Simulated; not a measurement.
## How far is this TlInTe from the hull?

All numbers below come from DFT PBE, scalar-relativistic, plane waves, PAW. Settings: cutoff 420 eV, Γ-centred meshes spaced at most about 0.3 Å⁻¹, and about 0.25 Å⁻¹ or finer for metals (2π included), Gaussian smearing. No spin polarisation.

Formation energies are uncorrected and refer to the elements' standard structures at the same level.

These are static total energies at zero pressure. Spin–orbit coupling, which can matter for Te and Tl, is left out. The reference form of Te is held partly by dispersion forces, which this level lacks.

The competitors are the elements and 14 reference phases of this chemical system (from databases or known types, among them In2Te3, In2Te5, In3Te4, In4Te3, In7Te10, InTe, Tl2Te, Tl2Te3), relaxed at the same level; other known phases may be missing.

The candidate was reached from: CaGaSi type (P-6m2).

```
CELL_PARAMETERS angstrom
5.25271 0.00000 0.00000
-2.62636 4.54898 0.00000
0.00000 0.00000 4.21086
ATOMIC_POSITIONS crystal
Tl 0.00000 0.00000 0.50000
In 0.33333 0.66667 0.50000
Te 0.66667 0.33333 0.00000
```

Problem. Where does it stand against these competitors?

Solution. Not stable. Its formation energy is -0.030 eV/atom. The lowest competing mixture at this composition is this:

| phase | space group | source | share of atoms | ΔE_f (eV/atom) |
| --- | --- | --- | --- | --- |
| In | - | element | 0.2222 | -0.0017 |
| Tl2Te | C2/c (No. 15) | Materials Project | 0.3333 | -0.300 |
| TlInTe2 | I4/mcm (No. 140) | Materials Project | 0.4444 | -0.369 |

The lowest database cell of In (-0.0017) lies slightly below the reference, hence the non-zero entry.

The mixture lies at -0.264 eV/atom, and the candidate lies 0.23 eV/atom above it. The candidate matches no cell in the subsets of the Crystallography Open Database and the Materials Project at hand. The margin is far too high for a likely synthesis.
